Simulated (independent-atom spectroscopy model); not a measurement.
Simulated ion backscattering from a thin film (Rutherford cross sections with L'Ecuyer screening, mean atomic weights, no energy loss or resonances); ideal resolution, and atoms about as light as the ion give no peak. Conditions: 2 MeV ⁴He ions, scattering angle 120°.

**Question.** Which composition gives this spectrum?

```
energy (keV)  relative intensity
        1861                40.1
        1878               100.0
```

In this model the signal per atom, relative to the largest, is 0.802 for the peak at 1861, 1.00 for the peak at 1878.

A. ErOs₂
B. Er₂Os₃
C. Er₂Os
D. Er₃Os

**Answer.** A. Assignments: 1861 Er, 1878 Os. Intensity over signal per atom gives Er 40.1/0.802 ≈ 50, Os 100.0/1.00 ≈ 100, in the ratio 1 : 2.
